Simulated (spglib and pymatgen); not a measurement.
This cell was written in a non-standard basis with a shifted origin.

```xyz
20
Lattice="-5.1947 1.6859 -0.2959 5.8304 -1.2321 -8.2779 -1.6177 -3.9171 6.0820" Properties=species:S:1:pos:R:3 pbc="T T T"
B     -0.8514    -0.3374    -2.9747
B      0.3475     0.1615    -4.1405
B      1.6686    -2.8389    -1.9680
B     -5.0585    -0.9857     1.9539
B      2.0607    -0.4181    -4.0102
B     -3.1490     0.1770    -1.3070
B     -1.5343    -3.4622     0.1607
B      3.1408    -3.1971    -2.9426
B      4.3664    -1.7007    -6.9825
B      0.8849    -0.5944    -7.1480
B      1.1490    -0.8879    -5.3672
B     -1.1572    -2.1322     1.1176
B     -2.5819     0.2006    -3.0405
B     -3.0667    -3.2949     4.3784
B      3.8143    -0.6336    -8.2481
B      2.0838    -0.0956    -8.3139
Mg     0.0268    -2.5740    -4.0583
Mg    -3.3684    -1.8022     0.0533
Mg     2.9831    -2.5479    -5.2598
Mg    -0.4121    -1.7761    -1.1481
```

### Question
Find the space group, the conventional cell and the occupied Wyckoff positions.

### Answer
Orthorhombic, point group mmm, Pearson symbol oP20; the primitive cell holds 20 atoms. Sites, in one of the equivalent choices of origin:

Space group Pnma (No. 62); a = 5.469 Å, b = 4.378 Å, c = 7.413 Å, α = β = γ = 90.00°

```tsv
atom	site	symmetry	x	y	z
Mg	4c	.m.	0.0462	0.2500	0.1391
B	4c	.m.	0.2216	0.2500	0.8473
B	4c	.m.	0.0531	0.2500	0.6474
B	8d	1	0.1331	0.0580	0.4372
```

The structure is the DFT-relaxed one (GGA, GGA+U or r2SCAN) of Materials Project entry mp-365. Worked out with spglib and pymatgen to 0.01 Å.
